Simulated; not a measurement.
# A decomposition energy, worked out: Sn2Te3O

These are results of an electronic-structure code, DFT PBE, scalar-relativistic, plane waves, PAW, not measurements. Settings: cutoff 420 eV, Γ-centred meshes spaced at most about 0.3 Å⁻¹, and about 0.25 Å⁻¹ or finer for metals (2π included), Gaussian smearing. No spin polarisation.

The zero of energy is the elements' standard structures at the same level (O₂ as a molecule); no fitted shifts are applied. The references include grey tin.

All energies are static (0 K, no zero-point motion). Weakly bound directions are ill-defined at this level, which has no dispersion term (Sn2Te3O R-3m). These runs have no spin–orbit coupling, which can matter for Te. The reference form of Te is held partly by dispersion forces, which this level lacks.

A trial structure of Sn2Te3O (reached from: random cell; relaxed: space group R-3m (No. 166), a = 6.418 Å, c = 15.039 Å) has a formation energy of -0.056 eV/atom. At its composition the lowest mixture among the elements and 13 reference phases computed alike (others may be missing) consists of these:

```json
{"phase": "Te (solid)", "source": "element", "ΔE_f (eV/atom)": "0.000"}
{"phase": "SnO2 (P4_2/mnm)", "source": "Materials Project", "ΔE_f (eV/atom)": "-1.612"}
{"phase": "SnTe (Fm-3m)", "source": "Materials Project", "ΔE_f (eV/atom)": "-0.288"}
```

Problem. Write the balanced decomposition and find its energy per atom, per formula unit and per mole of formula units.

Solution. Balancing Sn, Te and O gives 2 Sn2Te3O → 3 Te + SnO2 + 3 SnTe. The left side holds 12 atoms, and the products take 3/12 (Te), 3/12 (SnO2) and 6/12 (SnTe) of them. The mixture therefore lies at 3/12 × (0.000) + 3/12 × (-1.612) + 6/12 × (-0.288) = -0.547 eV/atom. The reaction energy is -0.547 − (-0.056) = -0.491 eV/atom. Times 6 atoms that is -2.946 eV per Sn2Te3O, and times 96.485 it is -284 kJ per mole of Sn2Te3O. Decomposition is downhill, so the trial structure is unstable against this mixture.
